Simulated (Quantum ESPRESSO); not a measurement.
Electric field gradients in TlF

```yaml
crystal:
  lattice:
    - [6.31616, 0.00000, 0.00000]
    - [0.00000, 2.70811, 2.73747]
    - [0.00000, -2.70811, 2.73747]
  atoms:
    - { symbol: Tl, position: [0.25352, 0.47018, 0.97018] }
    - { symbol: Tl, position: [0.74648, 0.97018, 0.47018] }
    - { symbol: F, position: [0.64744, 0.44782, 0.94782] }
    - { symbol: F, position: [0.35256, 0.94782, 0.44782] }
```
The geometry is a computed Materials Project entry, not a measured one. It is TlF in Aem2; whether this form has been observed was not checked. Stability against distortions was not tested.

Convention: |Vzz| is the largest principal value, η_Q = (Vxx − Vyy)/Vzz, |C_Q| = |eQVzz/h|. Cores are frozen. Against all-electron runs on small test molecules, this scheme's |Vzz| missed by −6 to +4 % (−29 % in KF) on F. Tl had no test against all-electron runs. Spin–orbit coupling is left out, a limit on Tl.

What do the calculations give at each independent site (field gradients by a PBE PAW density (pw.x of a modified build of Quantum ESPRESSO, JTH datasets) with the all-electron reconstruction of Petrilli and co-workers, 22.5 Ha, k-mesh 4×6×6 through Γ)?


```tsv
site	site symmetry	Vzz (10²¹ V/m²)	η_Q	∣C_Q∣ (MHz)
Tl (atoms 1, 2)	m	-10.31	0.00	–
F (atoms 3, 4)	m	0.90	0.13	–
```
